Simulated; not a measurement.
Band gap from LDA minus that from PBE+D3(BJ) (eV), each on its own relaxed cell (plane waves, PAW; no spin–orbit coupling, no Hubbard U), by class (classes overlap):

```tsv
class	phases	mean	median	mean absolute	10th percentile	90th percentile	share above zero (%)
sulfides, selenides and tellurides	13	-0.16	-0.14	0.17	-0.30	0.02	15
layered and molecular crystals	17	-0.21	-0.18	0.22	-0.38	0.00	12
crystals with elements from indium on	16	-0.28	-0.21	0.28	-0.58	-0.08	6
all crystals	31	-0.18	-0.14	0.25	-0.52	0.08	23
```

Some cases that may be named, with their rank among the 31 from the lowest: SiC, P6_3/mmc (Si on 2c, C on 2d) -0.98 eV (rank 1); TlCl, CsCl type -0.66 eV (rank 3); SnS, Pnma (Sn on 4c, S on 4c) -0.14 eV (rank 16); SiSe2, Ibam (Se on 8j, Si on 4a) -0.12 eV (rank 18); MgO, rock salt 0.26 eV (rank 30); GaN, P6_422 (Ga on 3d, N on 3c) 0.39 eV (rank 31).

The phases are those computed here (of each formula those with measured values and the lowest at some level), not a balanced benchmark, and neither functional is the truth. Pairs that end in unlike spin orders or unlike minima (c/a over 6 % apart, 30 % for weakly bound crystals), magnets with 4f shells, solids of gases and phases set aside for tests are left out.

The SiC case compares two quite different cells: its c axis is 4.65 Å with LDA and 5.22 Å with PBE+D3(BJ). It was kept under the wider c/a limit for layered crystals, though its layers are too close to count as weakly bound.

Typed or built starts, not in the databases checked: SiC, P6_3/mmc (Si on 2c, C on 2d); GaN, P6_422 (Ga on 3d, N on 3c). Not the usual ambient phase: SiC, P6_3/mmc (Si on 2c, C on 2d); GaN, P6_422 (Ga on 3d, N on 3c). Weakly bound layers, chains or molecules computed without a dispersion correction, so cells and soft constants are ill determined: SnS, Pnma (Sn on 4c, S on 4c) with LDA; SiSe2, Ibam (Se on 8j, Si on 4a) with LDA. Unstable at this level: SiC, P6_3/mmc (Si on 2c, C on 2d) with LDA. All cells were relaxed under the symmetry of their starts (and spin orders); stability against distortions was not tested throughout. Scalar-relativistic: spin–orbit coupling is off unless named, which matters more the heavier the elements.

Potentials: the later of the program's two PAW sets.

The program is a plane-wave DFT code.
